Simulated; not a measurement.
Two states of NiPtF6

```xyz
8
Lattice="4.8529 0.0000 0.0000 -2.4265 4.2028 0.0000 -2.4265 1.4009 4.6219" Properties=species:S:1:pos:R:3 pbc="T T T"
F    -0.9124    1.4598    3.6374
F     1.6185    2.6828    3.6374
F    -0.7061    4.2630    3.6374
F     0.9124    4.1439    0.9845
F    -1.6185    2.9209    0.9845
F     0.7061    1.3407    0.9845
Ni    0.0000    2.8018    2.3109
Pt    0.0000    0.0000    0.0000
```

Level: r2SCAN; 500 eV; 5×5×5 Γ-centred mesh; fermi-dirac occupations (width 0.1 eV); the program, fixed geometry.

State A: Ni7 up (collinear spin). State B: no moments (no spin polarisation).

**Question.** Which state is lower, and how do they differ?

**Answer.** State A is lower by 242.5 meV an atom at zero smearing; in free energy at this smearing B lies +225.4 meV an atom from A.

| state | free energy (meV/atom) | largest moment in a small sphere (μB) | net moment (μB/cell) | gap on mesh (eV) | pressure (GPa) | largest force (eV/Å) |
| --- | --- | --- | --- | --- | --- | --- |
| A | 0.0 | 1.73 | 2.00 | 2.02 | 24.0 | 5.16 |
| B | 225.4 | 0.00 | 0.00 | metal | 23.6 | 4.87 |

Origin: a known structure type with other elements, at an estimated volume, so it need not be a known compound. Caveats: no spin-orbit coupling, which can shift this gap by tenths of an eV; atoms or cell far from equilibrium; gaps of Fe, Co and Ni magnets come out low on these datasets; the Fermi level lies in a narrow band between gaps, which spin or distortion may split; the k mesh is coarse if the cell is a metal.

Timing: of two timed runs behind this (inputs of 8 atoms), the shorter needed 97 s of wall time and the longer 5.2 min, on one thread (processor not recorded). The program was a development build.
